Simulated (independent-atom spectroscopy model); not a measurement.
## ThB₄Mo: microprobe k-ratios

Material: ThB₄Mo, density 9.049 g/cm³ (from a cell in the Crystallography Open Database). Simulated microprobe data: single-scattering Monte Carlo (8000 tracks, Dirac elastic cross sections, Joy-Luo stopping), k-ratios against notional pure-element standards, absorption on the way out, no fluorescence or Coster-Kronig feeding. H to Be give no line. Absorption of lines under 1 keV comes from tables that are poor there, so their k-ratios are uncertain by tens of per cent; lines near an edge of the matrix are ill-defined too.

Beam 15 keV at normal incidence, take-off angle 52.5°.

```
 line  mass share (%)  k-ratio  k / mass fraction  escaping fraction  mean depth (nm)
Th Mα            62.5    0.519               0.83               0.82              190
 B Kα            11.6    0.239               2.05               0.49              230
Mo Lα            25.8    0.255               0.99               0.81              200
```

Run: 0.81 s of CPU time on 1 thread of Intel(R) Xeon(R) Processor @ 2.60GHz (shared host), peak memory 0.87 GiB. The time includes the standards where they had not yet been cached.
